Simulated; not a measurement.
Polymorphs of LaYO

Level of theory: DFT PBE, scalar-relativistic, plane waves, PAW. All cells share a 420 eV cutoff and Γ-centred k meshes spaced at most about 0.3 Å⁻¹ (about 0.25 or finer for metals, 2π included). No spin polarisation.

Formation energies are uncorrected and refer to the elements' standard structures at the same level (O₂ as a molecule).

Temperature and zero-point effects are left out. Larger cells and other orderings weren't all tried, so the list isn't exhaustive. The k mesh leaves some 4 meV/atom of noise in the energy of each metallic cell.

Invented guesses were relaxed alike, and ends that match in structure were merged. ΔE counts from the first row. Coordination counts O atoms around La and Y (those within 1.25 times the shortest such distance or 1.15 times the sum of covalent radii; the shortest distance is added where it is long for a bond). The ends were matched against large subsets of the Crystallography Open Database and the Materials Project, so a missing match doesn't prove that a structure is unreported.

```tsv
#	reached from	type and space group	atoms	Å³/atom	coordination	ΔE (meV/atom)	gap on mesh (eV)	in databases	checks
1	CaGaN type (P4/nmm)	P4/nmm (No. 129)	6	22.6	La 5, Y 1	0	0.00	no match	no imaginary mode on a 2×2×1 q mesh
2	GdCuSi type (P-6m2)	P-6m2 (No. 187)	3	28.5	La 6 from 4.1 Å, Y 3	241	0.00	no match	-
3	KLiS type (P6_3/mmc)	P6_3/mmc (No. 194)	6	31.5	La 3, Y 6 from 4.2 Å	435	0.00	no match	-
4	SrZnGe type (P-6m2)	P-6m2 (No. 187)	3	31.6	La 3, Y 6 from 4.2 Å	440	0.00	no match	-
5	random cell	P4mm (No. 99)	3	31.3	La 4, Y 8 from 4.8 Å	578	0.00	no match	-
6	YCuSi type (P-6m2)	P-6m2 (No. 187)	3	20.7	La 6, Y 6 from 3.2 Å	2202	0.00	no match	-
```

The lowest: Space group P4/nmm (No. 129), tetragonal, a = 3.738 Å, c = 9.699 Å. La is surrounded by 5 O at 2.57–2.65 Å, 8 La at 3.57–3.74 Å and 4 Y at 3.59 Å; around Y lie 1 O at 2.26 Å, 4 La at 3.59 Å and 8 Y at 3.60–3.74 Å; O is surrounded by 1 Y at 2.26 Å and 5 La at 2.57–2.65 Å. Its energy over the elements is −1.84 eV/atom. Whether it is stable depends on the other phases of the system, which aren't compared here. An observed structure of this formula, if there is one, may be missing.

```
La Y O
1.0
     3.73840    0.00000    0.00000
     0.00000    3.73840    0.00000
     0.00000    0.00000    9.69937
La Y O
2 2 2
Direct
  0.50000 0.00000 0.62382
  0.00000 0.50000 0.37618
  0.00000 0.50000 0.87420
  0.50000 0.00000 0.12580
  0.00000 0.50000 0.64111
  0.50000 0.00000 0.35889
```

The second: Space group P-6m2 (No. 187), hexagonal, a = 3.733 Å, c = 7.091 Å. Around La lie 6 La at 3.73 Å, 6 O at 4.15 Å and 6 Y at 4.15 Å; Y has 3 O at 2.16 Å, 6 Y at 3.73 Å and 6 La at 4.15 Å; O has 3 Y at 2.16 Å, 6 O at 3.73 Å and 6 La at 4.15 Å. Counting O atoms around La and Y, the first has La 5, Y 1 and the second has La 6 from 4.1 Å, Y 3. Shaken at random and relaxed again, row 1 came back. Cells without such a test can be saddle points. Some structure types and database cells were kept out of the candidates from the start, so a known form may be missing.
